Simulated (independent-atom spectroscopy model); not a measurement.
Electron backscattering and penetration of K₂TbCuCl₆

Material: K₂TbCuCl₆, density 3.058 g/cm³ (from a DFT-relaxed cell). Monte Carlo simulation with 6000 electron tracks, free-atom Dirac elastic cross sections and the Joy-Luo stopping power; no straggling, secondaries or channelling.

Input settings:

```yaml
task: "sem"
elements: ["K", "Tb", "Cu", "Cl"]
counts: [2, 1, 1, 6]
density: 3.058   # g/cm^3
beam_energy: [10, 15, 25]   # keV
tilt: 70   # deg
```

Beam tilt 70° from the normal.

| beam (keV) | backscatter coefficient | mean exit energy / beam energy | depth holding 99 % of tracks (nm) | median deposition depth (nm) | radius holding 90 % of exits (nm) |
| --- | --- | --- | --- | --- | --- |
| 10 | 0.58 | 0.80 | 830 | 200 | 530 |
| 15 | 0.58 | 0.81 | 1600 | 390 | 1000 |
| 25 | 0.58 | 0.82 | 3700 | 960 | 2300 |

Run: 1.3 s of CPU time on 1 thread of Intel(R) Xeon(R) Processor @ 2.60GHz (shared host), peak memory 0.87 GiB.
